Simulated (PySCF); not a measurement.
A molecule has these computed properties:

- orbital gap (M06-2X/def2-TZVPD, PySCF; gas phase, geometry PBE0-D3(BJ)/def2-SVP): 8.09 eV
- orbital gap (ωB97X/def2-TZVPD, PySCF; gas phase, geometry TPSSh-D3(BJ)/def2-SVP): 10.55 eV
- highest occupied level (M06-2X/def2-TZVPD, PySCF; gas phase, geometry PBE0-D3(BJ)/def2-SVP): -14.98 eV
- orbital gap (PBE/def2-TZVPD, PySCF; gas phase, geometry TPSSh-D3(BJ)/def2-SVP): 3.89 eV
- highest occupied level (PBE/def2-TZVPD, PySCF; gas phase, geometry TPSSh-D3(BJ)/def2-SVP): -12.60 eV
- highest occupied level (ωB97X/def2-TZVPD, PySCF; gas phase, geometry TPSSh-D3(BJ)/def2-SVP): -16.18 eV

Problem. To which candidate do these values belong?
(A) H2FMgN (SMILES [NH2][Mg][F])
(B) H3NSi (SMILES N[SiH])
(C) H6NSi2⁺, charge +1, singlet (SMILES [SiH2+]N[SiH3])
(D) H7NSi2 (SMILES [SiH3]N[SiH3])

Solution. C, the cation H6NSi2⁺ (SMILES [SiH2+]N[SiH3]). Its positive charge pulls the occupied levels far down. The others are neutral and have much higher ones: H7NSi2 (SMILES [SiH3]N[SiH3]) has highest occupied level -6.20 eV (PBE/def2-TZVPD, PySCF; gas phase, geometry PBE-D3(BJ)/def2-SVP) and orbital gap 5.06 eV (PBE/def2-TZVPD, PySCF; gas phase, geometry PBE-D3(BJ)/def2-SVP); H3NSi (SMILES N[SiH]) has highest occupied level -5.32 eV (PBE/def2-TZVPD, PySCF; gas phase, geometry B3LYP-D3(BJ)/def2-TZVP) and highest occupied level -7.40 eV (M06-2X/def2-TZVPD, PySCF; gas phase, geometry B3LYP-D3(BJ)/def2-TZVP); H2FMgN (SMILES [NH2][Mg][F]) has highest occupied level -5.29 eV (PBE/def2-TZVPD, PySCF; gas phase, geometry TPSSh-D3(BJ)/def2-TZVP) and orbital gap 3.30 eV (PBE/def2-TZVPD, PySCF; gas phase, geometry TPSSh-D3(BJ)/def2-TZVP).
